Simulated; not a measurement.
# From formation energies to a reaction energy: LaF

These are results of DFT PBE, scalar-relativistic, plane waves, PAW, not measurements. Settings: cutoff 420 eV, Γ-centred meshes spaced at most about 0.3 Å⁻¹, and about 0.25 Å⁻¹ or finer for metals (2π included), Gaussian smearing. No spin polarisation.

Formation energies are uncorrected and refer to the elements' standard structures at the same level (F₂ as a molecule).

All energies are static (0 K, no zero-point motion).

A trial structure of LaF (reached from: LiIr type (P-6m2); relaxed: space group P-6m2 (No. 187), a = 3.468 Å, c = 3.945 Å) has a formation energy of -2.164 eV/atom. At its composition the lowest mixture among the elements and 1 reference phase computed alike (others may be missing) consists of these:

```tsv
phase	source	ΔE_f (eV/atom)
La (solid)	element	0.000
LaF3 (P-3c1)	Materials Project	-4.139
```

Q: Write the balanced decomposition and find its energy per atom, per formula unit and per mole of formula units.

A: Balancing La and F gives 3 LaF → 2 La + LaF3. The left side holds 6 atoms, and the products take 2/6 (La) and 4/6 (LaF3) of them. The mixture therefore lies at 2/6 × (0.000) + 4/6 × (-4.139) = -2.759 eV/atom. The reaction energy is -2.759 − (-2.164) = -0.595 eV/atom. Times 2 atoms that is -1.190 eV per LaF, and times 96.485 it is -115 kJ per mole of LaF. Decomposition is downhill, so the trial structure is unstable against this mixture.
